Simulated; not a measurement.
A run. Input:

Input:
```yaml
crystal:
  lattice:
    - [-1.9118129372, 1.9118129372, 4.2813286237]
    - [1.9118129372, -1.9118129372, 4.2813286237]
    - [1.9118129372, 1.9118129372, -4.2813286237]
  atoms:
    - { symbol: Al, position: [0.5, 0.5, 0.0] }
    - { symbol: Al, position: [0.75, 0.25, 0.5] }
    - { symbol: Al, position: [0.25, 0.75, 0.5] }
    - { symbol: Ti, position: [0.0, 0.0, 0.0] }
kpoints:
  mp_grid: { grid: [15, 15, 15] }
  band_path:
    path:
      - [[0.0, 0.0, 0.0], [0.0, 0.0, 0.5], [0.25, 0.25, 0.25], [0.0, 0.5, 0.0], [0.0, 0.0, 0.0], [0.5, 0.5, -0.5], [0.2998509768, 0.7001490232, -0.2998509768]]  # Γ-X-P-N-Γ-M-S
      - [[-0.2998509768, 0.2998509768, 0.2998509768], [0.0, 0.0, 0.0]]  # S_0-Γ
      - [[0.0, 0.0, 0.5], [-0.0997019535, 0.0997019535, 0.5]]  # X-R
      - [[0.5, 0.5, -0.0997019535], [0.5, 0.5, -0.5]]  # G-M
    npoints: 12
hamiltonian:
  xc: r2scan
  pseudopotentials: { kind: paw }
scf:
  n_extra_bands: 8
  convergence: { dr2_threshold: 0.0000000001 }
  occupations: { method: gaussian, width: 0.1 }
checkpoint: { write: metal.run }
output:
  forces: true
  stress: true
  eigenvalues: true
  cutoff_correction: 700 eV
  dos:
    e_range: [-15.0, 12.0]
    de: 0.05
    nscf_kmesh: { grid: [23, 23, 23] }
    projected: { site_lists: { cell: [Al, Ti] } }
```

Output (shortened):

```
Pseudopotential: Al, paw, valence charge 3
Pseudopotential: Ti, paw, valence charge 12
Functional definition: r2SCAN
Crystal: 4 atoms, lattice volume = 62.594 Å³
Basis set: ecut = 500 eV, 1555 PW (Γ), exchange–correlation on 160×160×160 points (64 copies of the dense FFT grid, shifted against one another)
Bands: 19, of which v1, the nominal top of the filled ones, is band 11 counted from 1 (10 counted from 0)
Symmetry: 16 space group operations
Space group: I4/mmm (ITA 139), of the structure as read, at distance tolerance 4.0e-5 Å
k-points: 288 of 3375
SCF iter   1: F=—  HF=-4127.309728 eV  |F-HF|=—  |Δ(HF+E_count)|=         —  Δρ=1.24e-2  dr2=1.27e-1  dr2_τ=2.76e-2  ethr=1.77e-3  ⟨swp⟩=6.2  Hψ=31376  notcnv=0  defer=2
preconditioner: auto → Kerker (q_TF=auto, 2.274 Å⁻¹)
SCF iter   2: F=—  HF=-4127.349007 eV  |F-HF|=—  |Δ(HF+E_count)|=   3.93e-2  Δρ=4.75e-3  dr2=1.68e-2  dr2_τ=3.26e-3  ethr=6.05e-4  ⟨swp⟩=2.9  Hψ=12508  notcnv=0  defer=696
SCF iter   3: F=—  HF=-4127.348172 eV  |F-HF|=—  |Δ(HF+E_count)|=   8.34e-4  Δρ=2.36e-3  dr2=3.25e-3  dr2_τ=7.59e-5  ethr=8.01e-5  ⟨swp⟩=2.1  Hψ=6913  notcnv=0  defer=696
SCF iter   4: F=—  HF=-4127.348149 eV  |F-HF|=—  |Δ(HF+E_count)|=   2.33e-5  Δρ=2.58e-4  dr2=4.58e-5  dr2_τ=3.16e-6  ethr=1.55e-5  ⟨swp⟩=2.5  Hψ=7470  notcnv=0  defer=696
SCF iter   5: F=—  HF=-4127.348174 eV  |F-HF|=—  |Δ(HF+E_count)|=   2.44e-5  Δρ=1.05e-4  dr2=8.38e-6  dr2_τ=4.22e-7  ethr=2.18e-7  ⟨swp⟩=2.6  Hψ=6759  notcnv=0  defer=696
SCF iter   6: F=—  HF=-4127.348175 eV  |F-HF|=—  |Δ(HF+E_count)|=   1.61e-6  Δρ=2.98e-5  dr2=8.28e-7  dr2_τ=2.01e-8  ethr=3.99e-8  ⟨swp⟩=1.0  Hψ=4776  notcnv=0  defer=696
SCF iter   7: F=—  HF=-4127.348176 eV  |F-HF|=—  |Δ(HF+E_count)|=   7.23e-7  Δρ=3.78e-6  dr2=1.08e-8  dr2_τ=3.63e-10  ethr=3.94e-9  ⟨swp⟩=1.9  Hψ=5360  notcnv=0  defer=696
SCF iter   8: F=—  HF=-4127.348176 eV  |F-HF|=—  |Δ(HF+E_count)|=   1.51e-9  Δρ=7.48e-7  dr2=7.99e-10  dr2_τ=1.92e-11  ethr=5.14e-11  ⟨swp⟩=2.3  Hψ=6341  notcnv=0  defer=696
SCF iter   9: F=-4127.348176 eV  HF=-4127.348176 eV  |F-HF|=7.00e-11  |Δ(HF+E_count)|=  7.00e-11  Δρ=2.98e-7  dr2=9.69e-11  dr2_τ=1.25e-12  ethr=1.00e-12  ⟨swp⟩=8.1  Hψ=24922  notcnv=0
SCF 1 converged in 9 iterations: F = -4127.348176 eV  dr2 = 9.69e-11
NSCF: frozen V_eff on 112 k-points
NSCF: frozen V_eff on 936 k-points
SCF converged after 9 iterations
Free energy (F): -4127.348176 eV
Harris-Foulkes:  -4127.348176 eV  (|F-HF|=7.00e-11)
Internal energy: -4127.340071 eV  (E = F + TS)
E sigma→0 (E₀):  -4127.344123 eV
Entropy (-TS):   -0.008105 eV (-2.026 meV/atom)
Estimated correction to a cutoff of 700 eV: -0.003379 eV
Fermi energy:    9.700917 eV
--- Per-component energies (eV) ---
  E_band       = -166.010278
  E_kinetic    = 345.074053
  E_local      = -1183.903885  (includes V_loc(G=0)·N_el)
  E_nonlocal   = 37.660151
  E_hartree    = 521.247797
  E_xc         = -204.756936
  E_vxc        = -228.356749  (∫ρ·V_xc dr)
  E_paw        = -2477.172292  (= ΣΔE_a)
  E_vpaw       = -191.721360  (= ΣTr[D̂ρ^β])
  E_aug_tail   = 0.000093  (compensation charges beyond the density's cutoff)
  E_vtau       = 12.741426  (kinetic-family band-sum trace: ∫τ·v_τ [+ j·A + Jᵃ·Aᵃ] dr)
  E_ewald      = -1165.055270
  E_core_change = -0.433781  (= ΣΔE_core)
  E_smearing   = -0.008105  (= −TS)
  E_closure    = 0.000000  (closes the sum)
  Σ components = -4127.348176   (vs F -4127.348176, Δ=0.00e0)
  [band-id]    e_kinetic+e_local+e_nonlocal+2·e_hartree+e_vxc+e_vpaw+e_augmentation_tail+e_vtau = -166.010677   (vs E_band -166.010278, Δ=-3.99e-4)
--- Forces (eV/Å), atoms counted from 1 ---
  atom   1  Al     0.00000000     0.00000000     0.00000000
  atom   2  Al     0.00000000     0.00000000     0.00000000
  atom   3  Al     0.00000000     0.00000000     0.00000000
  atom   4  Ti     0.00000000     0.00000000     0.00000000
  max |Σ_I F_I| component: 3.47e-18 eV/Å
--- Stress (GPa, compression-positive) ---
       -0.002070       0.000000       0.000000
        0.000000      -0.002070       0.000000
        0.000000       0.000000      -0.001729
  P = ⅓ Tr σ = -0.0020 GPa (-0.020 kbar)
--- Band table (eV; the first three rows and the last of 288) ---
  k-point 0: bands = ["-49.1330", "-24.3893", "-24.3893", "-24.3217", "-1.0485", "6.7340", "6.8086", "8.2385", "8.3835", "8.3835", "10.5649", "11.4626", "11.4626", "11.8890", "12.5811", "13.7697", "13.7697", "13.7892", "16.6606"]
  k-point 1: bands = ["-49.1329", "-24.3906", "-24.3904", "-24.3215", "-0.9501", "6.7587", "6.8162", "8.0993", "8.1129", "8.3521", "10.1033", "11.5942", "11.6397", "11.7836", "12.8172", "13.7653", "13.9680", "14.1998", "16.8481"]
  k-point 2: bands = ["-49.1325", "-24.3943", "-24.3935", "-24.3210", "-0.6571", "6.6097", "7.0472", "7.4690", "7.8161", "8.2915", "9.2293", "11.6850", "11.8390", "11.8685", "13.0909", "13.6965", "14.7721", "15.2255", "15.6660"]
  k-point 287: bands = ["-49.1329", "-24.3909", "-24.3895", "-24.3249", "0.7132", "1.6702", "7.2880", "8.5518", "8.6381", "9.7775", "10.4193", "10.4911", "10.7198", "13.0690", "15.0175", "16.0508", "16.2405", "16.3498", "16.5236"]
```

Cost: roughly 2.7 core-minutes on shared cores.

The r²SCAN relaxation kept the symmetry of its start. The run is not spin-polarised.

Potentials: the later of the program's two PAW sets.

The program is a plane-wave DFT code.
